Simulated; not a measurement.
A starting guess for SiCO₄:

```
CELL_PARAMETERS angstrom
     -2.10000     2.10000     3.10000
      2.10000    -2.10000     3.10000
      2.10000     2.10000    -3.10000
ATOMIC_POSITIONS crystal
  Si 0.00000 0.00000 0.00000
  C  0.75000 0.25000 0.50000
  O  0.37500 0.32500 0.45000
  O  0.87500 0.92500 0.55000
  O  0.67500 0.12500 0.05000
  O  0.07500 0.62500 0.95000
```

What pressure and largest force component does the unnamed program at the r²SCAN level (PAW) find here?

3.7 GPa and 5.79 eV/Å.

Cell and atoms are relaxed under the start's symmetry. What changes?

The volume grows by 13.7 % and the energy changes by -499 meV/atom; space group I-4. Structure at the end of this relaxation, on an 8×8×8 k-mesh:
```
CELL_PARAMETERS angstrom
     -2.17825     2.17825     3.27582
      2.17825    -2.17825     3.27582
      2.17825     2.17825    -3.27582
ATOMIC_POSITIONS crystal
  Si 0.00000 0.00000 0.00000
  C  0.75000 0.25000 0.50000
  O  0.41280 0.27675 0.42623
  O  0.85052 0.98657 0.57377
  O  0.72325 0.14948 0.13604
  O  0.01343 0.58720 0.86396
```

The start of the workflow was typed in or built on a structure type; neither database checked (COD, Materials Project) lists it. Whether it is the stable phase at ambient conditions was not checked. The cell was relaxed with r²SCAN under the symmetry of its start; whether a distortion lowers the energy is not shown.

Potentials: the later of the program's two PAW sets.
